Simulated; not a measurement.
Two-dimensional Mo2H2NO2, first-principles data

Mo2H2NO2:
```xyz
7
Lattice="2.8276 0.0000 0.0000 -1.4138 2.4488 0.0000 0.0000 0.0000 42.0000" Properties=species:S:1:pos:R:3 pbc="T T F"
H      0.0000     1.6325    17.1378
O      0.0000     1.6325    18.1167
Mo     1.4138     0.8163    19.5508
N      0.0000     0.0000    21.0000
Mo     0.0000     1.6325    22.4492
O      1.4138     0.8163    23.8833
H      1.4138     0.8163    24.8622
```
The layer is periodic in x and y and isolated along z.

Method: PBE in a plane-wave PAW code. Lattice and atoms are relaxed at this level; other levels are named.

**Structure**

In-plane lattice: a = 2.828 Å
Distance between the outermost nuclei: 7.72 Å

**Electronic structure**

- Electronic character = metallic
- Work function = 2.28 eV
- Gap with spin–orbit coupling = none

**Phonons**

Highest zone-centre frequency: 3445 cm⁻¹
Dynamical stability at Γ: no clearly imaginary mode

Space group P-3m1 (M2XT2 MXene (fcc sites)-type). The layer was typed in or built on a layer type; whether it exists free-standing was not checked. Symmetry was held in the PBE relaxation. The workflow began spin-polarised and lost its moments. No Hubbard U is applied. As this level gives no gap, phonon frequencies hold no LO–TO term and depend on the k-mesh and smearing (Fermi–Dirac, 0.1 eV here). Scalar-relativistic: spin–orbit coupling is off unless named, which matters more the heavier the elements.

Potentials: the later of the program's two PAW sets.
